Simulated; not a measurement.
The start is a generated trial cell of Ge in the beta-Sn structure type. A full variable-cell relaxation at zero pressure is run with PBE (plane waves to 420 eV, PAW, scalar-relativistic). First-step values are on the input's coarse k-mesh.

Input (later rounds restart from its end on a renewed k-mesh):
Input:
```yaml
crystal:
  lattice:
    - [-2.661811, 2.661811, 1.452316]
    - [2.661811, -2.661811, 1.452316]
    - [2.661811, 2.661811, -1.452316]
  atoms:
    - { symbol: Ge, position: [0.75, 0.25, 0.5] }
    - { symbol: Ge, position: [0, 0, 0] }
basis: { ecutwfc: 420, ecutrho_ratio: 4, xc_grid: 2, fft_grid_basis: typed }
kpoints: { mp_grid: { grid: [9, 9, 9] } }
hamiltonian:
  xc: pbe
  dispersion: none
  pseudopotentials: { paw: { folder: ./paw }, kind: paw }
scf: { occupations: { method: fermi_dirac, width: 0.05 } }
relax: { f_tol: 0.01, max_steps: 100, cell: { stress_tol: 0.02 } }
output: { forces: true, stress: true }
```

Question: How much energy is released per atom?

Answer: 0.02 eV/atom.

Question: How does the volume per atom move from start to end?

Answer: -6.2 %, from 20.58 to 19.31 Å³/atom.

Question: How do the shortest distances between atoms change?

Answer: The closest pairs of elements (up to four, under 3.6 Å), start → end: Ge–Ge 2.76 → 2.69 Å.

Question: Is the relaxed structure metallic? Give its gap.

Answer: Zero (metallic).

Question: What does it relax into? Give the structure.

Answer: 
Space group I4₁/amd, origin choice 1 (No. 141); a = 5.189 Å, b = 5.189 Å, c = 2.868 Å, α = 90.00°, β = 90.00°, γ = 90.00°

| atom | site | symmetry | x | y | z |
|---|---|---|---|---|---|
| Ge | 4a | -4m2 | 0.0000 | 0.0000 | 0.0000 |
(The calculation used a cell of 2 atoms; values per cell refer to that cell.)

The space group stays I4₁/amd (No. 141) (the run could not lower it); the end is AFLOW prototype A_tI4_141_a (A5, as in Sn), with 2 atoms in the primitive cell. Final values are on a 18×18×18 k-mesh of the relaxed cell. No spin polarisation in the result.

The run could not lose the symmetry of its start.

All atoms sit on sites fixed by symmetry, so only the cell could relax.

The relaxed structure has the type that Ge is known to take under pressure; here it was relaxed at zero pressure, from a generated start.
